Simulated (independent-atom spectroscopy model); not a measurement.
Simulated ion backscattering from a thin film (Rutherford cross sections with L'Ecuyer screening, mean atomic weights, no energy loss or resonances); ideal resolution, and atoms about as light as the ion give no peak. Conditions: 2.3 MeV ⁴He ions, scattering angle 160°.

Problem. Which composition gives this spectrum?

```
energy (keV)  relative intensity
        1413                 7.5
        2035                83.6
        2059               100.0
```

In this model the signal per atom, relative to the largest, is 0.0746 for the peak at 1413, 0.836 for the peak at 2035, 1.00 for the peak at 2059.

A. Ce₂S₃I₃
B. Ce₂SI
C. CeSI
D. Ce₂S₂I

Solution. C. Assignments: 1413 S, 2035 I, 2059 Ce. Intensity over signal per atom gives S 7.5/0.0746 ≈ 100, I 83.6/0.836 ≈ 100, Ce 100.0/1.00 ≈ 100, in the ratio 1 : 1 : 1.
